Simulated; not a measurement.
The cell below belongs to a search over invented structures; it isn't taken from experiment.

Input and command of a plane-wave DFT calculation:

```yaml
crystal:
  lattice:
    - [-1.77688913, 1.77688913, 4.7981884]
    - [1.77688913, -1.77688913, 4.7981884]
    - [1.77688913, 1.77688913, -4.7981884]
  atoms:
    - { symbol: Ru, position: [0.25, 0.75, 0.5], spin: 1.0 }
    - { symbol: C, position: [0.5, 0.5, 0.0] }
    - { symbol: "N", position: [0.75, 0.25, 0.5] }
    - { symbol: "N", position: [0.10956048, 0.10956048, 0.0] }
    - { symbol: "N", position: [0.89043952, 0.89043952, 0.0] }
basis:
  ecutwfc: 420
kpoints:
  mp_grid: { grid: [5, 5, 5] }
hamiltonian:
  xc: pbe
scf:
  occupations: { method: gaussian, width: 0.15 }
  lower_state_search: "off"
output:
  forces: true
  stress: true
  eigenvalues: true
  populations: true
magnetization:
  spin_polarized: true
relax:
  adjacent_minimum: "off"
  f_tol: 0.08
  max_steps: 16
  cell: { stress_tol: 0.8 }
```

```bash
dft run input.yaml --threads 1 --pin off --max-ram 2560MiB --backend cpu --events-out ev --progress --plain --runs-dir out
```

Processor: Intel(R) Xeon(R) Platinum 8488C (Sapphire Rapids), 1 thread, on a host shared with other jobs.

**Question.** How long does it run, and how much memory does it take?

**Answer.** About 110 s, peak memory 0.39 GiB. It solves 23 bands at 18 k points (after reduction by symmetry) with about 863 plane waves (on the last cell), in 210 SCF iterations over 17 ionic steps, the closing evaluation included.
